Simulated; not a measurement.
Ge in space group P6_3/mmc (No. 194; Ge on 4f) at seven volumes, the unnamed program at the PBEsol level (PAW), shape and atoms relaxed at each. One row is withheld.

```csv
V (Å³/atom),P (GPa)
20.762,7.95
21.447,4.83
22.131,2.19
22.815,0.00
23.500,-1.87
24.184,?
24.869,-4.76
```

Fit the shown pressures and predict the withheld one.

P = (3/2)B₀(x^(7/2) − x^(5/2))[1 + (3/4)(B′ − 4)(x − 1)] with x = (V₀/V)^(2/3). Least squares on the six rows gives V₀ = 22.813 Å³/atom, B₀ = 67.6 GPa, B′ = 4.72. At V = 24.184, x = 0.9618 and P = -3.44 GPa. The run itself gave -3.44 GPa.

The first step of the workflow began from a Materials Project structure, measured or hypothetical; the Crystallography Open Database copy checked does not list it. It is not the phase usual at ambient conditions (space group No. 227). Symmetry was held in the PBEsol relaxation; of distortions, only those at the zone centre were tested.

Potentials: the earlier of the program's two PAW sets. The files were generated under PBE; for other functionals the program regenerates the frozen cores, and for LDA and PBEsol the local potential too.
